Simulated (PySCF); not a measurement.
# What different calculations give for the cation CH2Cl⁺ (charge +1, singlet; SMILES [CH2+]Cl)

**Molecular properties.** Highest occupied level: -18.23 eV (CAM-B3LYP/def2-TZVPD, PySCF) [1]. Highest occupied level: -20.14 eV (HF/def2-TZVPD, PySCF) [2]. Highest occupied level: -18.19 eV (M06-2X/def2-TZVPD, PySCF) [2]. Highest occupied level: -15.38 eV (PBE/def2-TZVPD, PySCF) [1]. Highest occupied level: -16.82 eV (PBE0/def2-TZVPD, PySCF) [1]. Mean static polarisability: 21.3 bohr³ (CAM-B3LYP/def2-TZVPD, PySCF) [1]. Mean static polarisability: 21.0 bohr³ (HF/def2-TZVPD, PySCF) [2]. Mean static polarisability: 21.6 bohr³ (M06-2X/def2-TZVPD, PySCF) [2]. Mean static polarisability: 21.5 bohr³ (PBE/def2-TZVPD, PySCF) [1]. Mean static polarisability: 21.2 bohr³ (PBE0/def2-TZVPD, PySCF) [1]. Orbital gap: 8.25 eV (CAM-B3LYP/def2-TZVPD, PySCF) [1]. Orbital gap: 13.32 eV (HF/def2-TZVPD, PySCF) [2]. Orbital gap: 8.07 eV (M06-2X/def2-TZVPD, PySCF) [2]. Orbital gap: 2.98 eV (PBE/def2-TZVPD, PySCF) [1]. Orbital gap: 5.56 eV (PBE0/def2-TZVPD, PySCF) [1].

[1] gas phase, geometry B3LYP-D3(BJ)/def2-TZVP. [2] gas phase, geometry PBE-D3(BJ)/def2-TZVP.

Read each number with its level of theory.
